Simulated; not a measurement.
CaF$_{2}$:
```yaml
crystal:
  lattice:
    - [5.90404, 0.00000, 0.00000]
    - [0.00000, 3.56430, 0.00000]
    - [0.00000, 0.00000, 6.95259]
  atoms:
    - { symbol: Ca, position: [0.25051, 0.25000, 0.89164] }
    - { symbol: Ca, position: [0.74949, 0.75000, 0.10836] }
    - { symbol: Ca, position: [0.24949, 0.75000, 0.39164] }
    - { symbol: Ca, position: [0.75051, 0.25000, 0.60836] }
    - { symbol: F, position: [0.48169, 0.25000, 0.16272] }
    - { symbol: F, position: [0.51831, 0.75000, 0.83728] }
    - { symbol: F, position: [0.01831, 0.75000, 0.66272] }
    - { symbol: F, position: [0.98169, 0.25000, 0.33728] }
    - { symbol: F, position: [0.64205, 0.75000, 0.42430] }
    - { symbol: F, position: [0.35795, 0.25000, 0.57570] }
    - { symbol: F, position: [0.85795, 0.25000, 0.92430] }
    - { symbol: F, position: [0.14205, 0.75000, 0.07570] }
```

Cartesian axes are those of the cell as given.

Give the high-frequency dielectric tensor and the Born effective charge tensors of the independent atoms from DFPT, DFT-PBEsol with PAW potentials.


ε∞:
```
2.48  0.00  0.00
0.00  2.48  0.00
0.00  0.00  2.48
```
Z* of atom 1 (Ca), rows: field, columns: displacement, in e:
```
 2.40   0.00  -0.03
 0.00   2.40   0.00
-0.04   0.00   2.42
```
Z* of atom 5 (F), rows: field, columns: displacement, in e:
```
-1.22   0.00  -0.02
 0.00  -1.24   0.00
 0.00   0.00  -1.14
```
Z* of atom 9 (F), rows: field, columns: displacement, in e:
```
-1.17   0.00  -0.05
 0.00  -1.16   0.00
-0.05   0.00  -1.28
```

Space group Pnma. The first step of the workflow began from a Materials Project structure, measured or hypothetical; the Crystallography Open Database copy checked does not list it. It is not the phase usual at ambient conditions (space group No. 225). The PBEsol relaxation kept the symmetry of its start; its stability against distortions is not shown here.

Potentials: the later of the program's two PAW sets.
